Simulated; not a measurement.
The relaxed structure here is a generated cell of NbAs: the first start was made by placing the elements on the sites of a structure type, and the end was not matched to a known phase here, so it may be hypothetical.

The end point of a relaxation of NbAs. Space group P-6m2 (No. 187), AFLOW prototype AB_hP2_187_d_a (B_h, as in WC). Calculation: PBEsol (plane waves to 420 eV, PAW, scalar-relativistic).

Space group P-6m2 (No. 187); a = 3.3801 Å, b = 3.3801 Å, c = 3.4617 Å, α = 90.00°, β = 90.00°, γ = 120.00°

```
atom  site  symmetry       x       y       z
----  ----  --------  ------  ------  ------
Nb      1a      -6m2  0.0000  0.0000  0.0000
As      1f      -6m2  0.6667  0.3333  0.5000
```

```json
{
  "volume_per_atom": "17.13 Å³",
  "density": "8.14 g/cm³",
  "band_gap": "no gap (metallic)",
  "Density of states at the Fermi level": "about 0.17 states/eV/atom (0.05 eV Fermi–Dirac broadening, 16×16×13 k-mesh)",
  "shortest_distances": "As–Nb 2.61 Å; As–As 3.38 Å; Nb–Nb 3.38 Å",
  "k-mesh": "16×16×13"
}
```

Band energies at high-symmetry points (eV from the Fermi level; labels of this space group; no spin-orbit coupling), from −5 eV up to 3.6 eV:

```csv
point,energies
Γ,-2.65 -1.89 -1.89 -0.40 1.51 1.51
M,-2.93 -2.20 -0.28 0.96 2.84 3.42
K,-4.09 -2.77 -0.14 1.11 1.63 1.90
A,-1.14 -1.14 -0.22 -0.22 1.92
L,-4.81 -4.40 -2.97 -0.21 2.71 2.72
H,-4.42 -2.45 -0.32 2.55
```

No spin polarisation in the result.

The run could not lose the symmetry of its start, so the end can be a saddle point.

All atoms sit on sites fixed by symmetry, so only the cell could relax.
